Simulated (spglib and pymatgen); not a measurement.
ZnS: a form to analyse

ZnS: trigonal, a = 3.8072 Å, b = 3.8072 Å, c = 46.7561 Å, α = 90.00°, β = 90.00°, γ = 120.00°.

Question: Give the spacings of the planes (-1 1 1) and (1 -2 1) and the angle between them.

Answer: d(-1 1 1) = 3.289 Å, d(1 -2 1) = 1.902 Å, angle between normals 149.4°; both lie in the zone [321].

Question: Compute d for (001) and (-1 1 0) and their interplanar angle.

Answer: d(001) = 46.756 Å, d(-1 1 0) = 3.297 Å, angle between normals 90.0°; both lie in the zone [-1 -1 0].

Question: Give the spacings of the planes (3 -2 2) and (-1 1 3) and the angle between them.

Answer: d(3 -2 2) = 1.244 Å, d(-1 1 3) = 3.226 Å, angle between normals 155.8°; both lie in the zone [-8 -11 1].

Structure: Materials Project mp-554405, relaxed with DFT. (spglib and pymatgen; tolerance 0.01 Å.)
